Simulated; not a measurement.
TiPbO3:
Space group P4mm (No. 99); a = 3.8391 Å, b = 3.8391 Å, c = 4.7789 Å, α = 90.00°, β = 90.00°, γ = 90.00°

| atom | site | symmetry | x | y | z |
|---|---|---|---|---|---|
| Ti | 1b | 4mm | 0.5000 | 0.5000 | 0.5978 |
| Pb | 1a | 4mm | 0.0000 | 0.0000 | 0.1567 |
| O | 2c | 2mm. | 0.0000 | 0.5000 | 0.4868 |
| O | 1b | 4mm | 0.5000 | 0.5000 | 0.9620 |

Relaxed with DFT-PBE with PAW potentials. Indices refer to the conventional cell of P4mm, a = b = 3.8391 Å, c = 4.7789 Å, α = β = γ = 90.00°.

Question: Simulate the powder diffraction pattern (Cu Kα, λ = 1.54184 Å; lines above 1 %) up to 2θ = 90°.

Answer: Simulated powder pattern, Cu Kα, λ = 1.54184 Å (kinematic, ideal powder, no thermal factors, no anomalous dispersion; the 30 strongest lines at most, above 1 %, up to 2θ = 90°):

```csv
2θ (°),d (Å),I/Imax (%),hkl
18.57,4.779,29,(001)
23.17,3.839,29,(100)
29.85,2.993,100,(101)
33.00,2.715,36,(110)
37.64,2.389,11,(002)
38.13,2.360,30,(111)
44.67,2.029,20,(102)
47.36,1.920,21,(200)
50.91,1.794,23,(112)
51.29,1.781,9.5,(201)
53.36,1.717,7.5,(210)
56.99,1.616,33,(211)
57.89,1.593,2.9,(003)
62.02,1.496,11,(202)
63.20,1.471,12,(103)
67.13,1.394,12,(212)
68.27,1.374,4.2,(113)
69.22,1.357,6.4,(220)
72.37,1.306,3.7,(221)
74.09,1.280,1.6,(300)
77.17,1.236,6.9,(301)
77.94,1.226,4.9,(203)
78.84,1.214,6.3,(310)
80.37,1.195,1.1,(004)
81.57,1.180,5.2,(222)
81.87,1.177,7.0,(311)
82.63,1.168,11,(213)
85.03,1.141,3.9,(104)
86.22,1.128,3.3,(302)
89.66,1.094,4.4,(114)
```

Its axis ratio c/a = 1.24 departs by over 6 % from that of the usual cell of this phase: another minimum, or an error of the functional. The cell was relaxed with PBE under the symmetry of its start; its stability against distortions is not shown here. The run is not spin-polarised. Scalar-relativistic: spin–orbit coupling is off unless named, which matters more the heavier the elements.

Potentials: the later of the program's two PAW sets.
